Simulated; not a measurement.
Input:

NbO2:
Space group R3m, hexagonal axes (No. 160); a = b = 2.9770 Å, c = 17.4259 Å, α = β = 90.00°, γ = 120.00°

| atom | site | symmetry | x | y | z |
|---|---|---|---|---|---|
| Nb | 3a | 3m | 0.0000 | 0.0000 | 0.0000 |
| O | 3a | 3m | 0.0000 | 0.0000 | 0.7341 |
| O | 3a | 3m | 0.0000 | 0.0000 | 0.5992 |
(The calculation used a cell of 3 atoms; values per cell refer to that cell.)

This is the PBE-relaxed structure.

### Question
All from the unnamed program at the PBE level (PAW), unless another level is named. Give the electronic character.

### Answer
metallic (no gap).

### Question
Give the formation energy from the elements (no fitted shifts).

### Answer
-215 kJ/mol of atoms.

### Question
Next, the density of states at the Fermi level?

### Answer
0.90 states/eV per atom (mean over ±0.08 eV).

A made-up cell: these elements were put on the sites of a structure type; neither database checked (COD, Materials Project) lists it. COD files the formula under space group No. 88, so this cell is another polymorph or a model. Whether it is the stable phase at ambient conditions was not checked. The PBE relaxation kept the symmetry of its start; whether a distortion lowers the energy is not shown. The run is not spin-polarised. A crystal of weakly bound layers computed without a dispersion correction: the cell and the soft elastic constants depend strongly on that. With an odd number of electrons in the cell and no spin polarisation, the count alone makes it a metal. The references are the lowest solids computed at this level, not always the standard phases (solids in place of the gases). Scalar-relativistic: spin–orbit coupling is off unless named, which matters more the heavier the elements.

Potentials: the later of the program's two PAW sets.
